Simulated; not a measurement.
An input:

Input:
```yaml
crystal:
  lattice:
    - [3.3452720921, 0.0, 0.0]
    - [-1.672636046, 2.8970906143, 0.0]
    - [0.0, 0.0, 16.4100634066]
  atoms:
    - { symbol: Tb, position: [0.6666666667, 0.3333333333, 0.9167300093] }
    - { symbol: Tb, position: [0.3333333333, 0.6666666667, 0.0832699907] }
    - { symbol: Tb, position: [0.3333333333, 0.6666666667, 0.4167300093] }
    - { symbol: Tb, position: [0.6666666667, 0.3333333333, 0.5832699907] }
    - { symbol: Tb, position: [0.0, 0.0, 0.25] }
    - { symbol: Tb, position: [0.0, 0.0, 0.75] }
kpoints:
  mp_grid: { grid: [14, 14, 3] }
basis: { xc_grid: 2 }
hamiltonian:
  xc: lda
  pseudopotentials: { kind: paw }
magnetization: { spin_polarized: true }
scf:
  occupations: { method: gaussian, width: 0.1 }
relax:
  f_tol: 0.01
  max_steps: 60
  cell: { stress_tol: 0.008 }
output: { eigenvalues: true, populations: true }
```

Problem. How many symmetry operations and irreducible k-points will the run report?

Solution. 24 operations, 48 of 588 k-points.

Problem. With a cutoff of 420 eV, how many plane waves at Γ?

Solution. 3115.

It took roughly 8 core-minutes on shared server cores.

Space group P6_3/mmc. The first step of the workflow began from a Materials Project structure, measured or hypothetical. Its sites differ from those of the usual phase in this space group: another stacking or structure type. Symmetry was held in the LDA relaxation; its stability against distortions is not shown here. This run started spin-polarised, from site moments not listed in the input above, and ended ferromagnetic; the last run of the workflow is ferromagnetic, chosen from 4 collinear starts compared on coarse meshes (ties went to the first, and starts can fall back to one state), not a proven ground state. Caveat: open 4f shells can settle in a state that is not the lowest. No Hubbard U is applied. Scalar-relativistic: spin–orbit coupling is off unless named, which matters more the heavier the elements.

Potentials: the later of the program's two PAW sets.

The program is a plane-wave DFT code.
